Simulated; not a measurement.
## Calculated Ru-101 nuclear quadrupole resonance for Ru

Cell: a COD entry, its atoms then relaxed with PBE in this cell.

```xyz
2
Lattice="2.7058 0.0000 0.0000 -1.3529 2.3433 0.0000 0.0000 0.0000 4.2819" Properties=species:S:1:pos:R:3 pbc="T T T"
Ru    0.0000    1.5622    1.0705
Ru    1.3529    0.7811    3.2114
```

Atoms are numbered from 1 in the order listed; like atoms form one site, named after its first atom.

Computed with an electronic-structure code: DFT, LDA, plane waves and PAW, scalar-relativistic, 420 eV cutoff, Γ-centred 20×20×11 k-points, Fermi–Dirac smearing 0.05 eV.

Ru-101: I = 5/2, Q = 457.0 mb (year-2017 value). Static lattice, zero field.

**Question.** Predict the zero-field Ru-101 lines of each site.

**Answer.** For I = 5/2 and η = 0 the lines are 3|C_Q|/20 and twice that; η pulls their ratio below 2.

```json
{"site": "Ru", "atoms": "1, 2", "V_zz (10²¹ V/m²)": "-1.28", "C_Q (MHz)": "-14.1", "η": "0.00", "line frequencies (MHz)": "2.12, 4.24"}
```

**Question.** And for ⁹⁹Ru (I = 5/2, Q = 79.00 mb) on Ru?

**Answer.** C_Q scales with Q to -2.44 MHz, with lines at 0.366, 0.732 MHz.

An axis of threefold or higher order runs through Ru, so V_zz lies along it and η is zero.

At this cell the LDA pressure is -12 GPa, so with LDA the cell would shrink if it were relaxed. The run finds no gap above 0.1 eV (a metal, or nearly one), so the gradients can move by 10 % or more with the k-mesh. Without spin–orbit coupling (the program notes it for Ru) the gradients can shift by some per cent, and by up to a factor of two, as the program warns.

The run behind this (2 atoms in its input) took 4.4 s of wall time on one thread of Intel Xeon 6975P-C (Granite Rapids), with a peak memory of 0.47 GiB. The command was `dft run input.yaml --threads 1 --pin off --max-ram 3072MiB --backend cpu --events-out ev --progress --plain --runs-dir out`. The host was shared, and the program was a development build.
